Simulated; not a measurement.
One crystal and one scan (scan of one atom of the cell) at two levels, PBE (plane waves to 420 eV, PAW, scalar-relativistic) and PBEsol (plane waves to 420 eV, PAW, scalar-relativistic), each from its own relaxed cell and on its own mesh. The cell shown is that of PBE.

Starting cell, Mg3Sb2 (A-La2O3 type, space group P-3m1):

```yaml
crystal:
  lattice:
    - [4.59592, 0.00000, 0.00000]
    - [-2.29796, 3.98018, 0.00000]
    - [0.00000, 0.00000, 7.27158]
  atoms:
    - { symbol: Sb, position: [0.33333, 0.66667, 0.22580] }
    - { symbol: Sb, position: [0.66667, 0.33333, 0.77420] }
    - { symbol: Mg, position: [0.00000, 0.00000, 0.00000] }
    - { symbol: Mg, position: [0.33333, 0.66667, 0.63237] }
    - { symbol: Mg, position: [0.66667, 0.33333, 0.36763] }
```

In each cell atom 1 (Sb, nearest neighbour Mg at 2.847 Å; its periodic images, 4.6 Å or more away, move with it) moves by s·(0.577, 0.577, 0.577) (along Cartesian [111]), the rest being held.

E stands for the smeared free energy. Mg3Sb2 was relaxed with its symmetry unable to fall. Spin-orbit coupling is left out, though Sb is heavy. Both scans cover s from -0.280 to 0.280 Å.

ΔE (meV/cell), each from the undisplaced structure of its own level:

```
s (Å)     PBE    PBEsol
------  -----  --------
-0.280  149.0     162.3
-0.224   96.2     104.7
-0.168   54.6      59.4
-0.112   24.5      26.7
-0.056    6.2       6.7
0.000     0.0       0.0
0.056     6.5       6.9
0.112    26.0  withheld
0.168    59.1      63.4
0.224   106.2     113.9
0.280   167.9     179.9
```

Problem. Estimate the PBEsol value at 0.112 from the PBE value there and the ratio of the two levels in the two nearest given rows on that side of the minimum.

Solution. At 0.056 and 0.168 the ratio PBEsol/PBE averages 1.067, which gives 1.067 × 26.0 = 27.7 meV/cell. The calculation gives 27.9 meV/cell, +7.3 % against PBE.

(For displaced atoms, the force is minus the slope of the energy, and its curvature is a force constant, which sets phonon frequencies.)
